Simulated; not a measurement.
Computed properties of K$_{2}$Sn$_{2}$O$_{3}$

K2Sn2O3:
```yaml
crystal:
  lattice:
    - [-4.15577, 4.15577, 4.15577]
    - [4.15577, -4.15577, 4.15577]
    - [4.15577, 4.15577, -4.15577]
  atoms:
    - { symbol: K, position: [0.02060, 0.50000, 0.00000] }
    - { symbol: K, position: [0.00000, 0.02060, 0.50000] }
    - { symbol: K, position: [0.47940, 0.47940, 0.47940] }
    - { symbol: K, position: [0.50000, 0.00000, 0.02060] }
    - { symbol: Sn, position: [0.00577, 0.00577, 0.00577] }
    - { symbol: Sn, position: [0.50000, 0.00000, 0.49423] }
    - { symbol: Sn, position: [0.49423, 0.50000, 0.00000] }
    - { symbol: Sn, position: [0.00000, 0.49423, 0.50000] }
    - { symbol: O, position: [0.97713, 0.25000, 0.22713] }
    - { symbol: O, position: [0.52287, 0.75000, 0.27287] }
    - { symbol: O, position: [0.22713, 0.97713, 0.25000] }
    - { symbol: O, position: [0.27287, 0.52287, 0.75000] }
    - { symbol: O, position: [0.25000, 0.22713, 0.97713] }
    - { symbol: O, position: [0.75000, 0.27287, 0.52287] }
```

Space group I2_13 (No. 199); conventional cell a = b = c = 8.3115 Å, α = β = γ = 90.00°.

Method: the unnamed program at the PBEsol level (PAW). The cell and atoms are relaxed at this level. Other levels are named where they apply.

Cell and energy:

```yaml
volume_per_atom: 20.51 Å³
density: 4.21 g/cm³
Formation energy from the elements (no fitted shifts): -1.45 eV/atom
```

Electronic structure:

```yaml
band_gap: 1.07 eV (indirect)
valence_band_maximum: at H
conduction_band_minimum: on the Γ–H line, 83 % of the way from Γ (6 equivalent valleys)
smallest_direct_gap_on_the_standard_path: 1.12 eV
electron_effective_mass: 0.42, 0.49, 1.9 mₑ (principal values)
hole_effective_mass: 0.20 mₑ (isotropic)
HSE06 gap on the PBEsol cell: 1.76 eV
Gap with spin–orbit coupling: 0.95 eV
```

Mechanics:

```yaml
Bulk modulus (Birch–Murnaghan fit): 25.0 GPa
Pressure derivative B′: 5.2
Elastic constants (relaxed ions, GPa): C11 = 43.3, C12 = 16.1, C44 = 19.7
mechanical_stability: stable (all eigenvalues of C positive)
hill_bulk_and_shear_moduli: 25.2 and 17.0 GPa
Young's modulus: 41.6 GPa
Poisson's ratio: 0.22
debye_temperature_from_the_elastic_constants: 242 K
Piezoelectric stress constants (proper, relaxed ions, C/m²): e14 = e25 = e36 = 0.04
```

Phonons:

```yaml
Highest zone-centre frequency (without LO–TO term): 625 cm⁻¹
zone_centre_stability: no imaginary mode at Γ
dynamical_stability_on_the_path: stable (no imaginary branch)
zero_point_energy: 39.1 meV/atom
Vibrational entropy at 300 K: 32.5 J/(K·mol of atoms)
```

The first step of the workflow began from a Materials Project structure, measured or hypothetical; the Crystallography Open Database copy checked does not list it. COD files the formula under space group No. 166. Its standing as an ambient phase is unchecked. The cell was relaxed with PBEsol under the symmetry of its start. Signs of piezoelectric constants follow the polarity of the cell as given. The references are the lowest solids computed at this level, not always the standard phases (solids in place of the gases). Scalar-relativistic: spin–orbit coupling is off unless named, which matters more the heavier the elements.

Potentials: the earlier of the program's two PAW sets. The files were generated under PBE; for other functionals the program regenerates the frozen cores, and for LDA and PBEsol the local potential too.
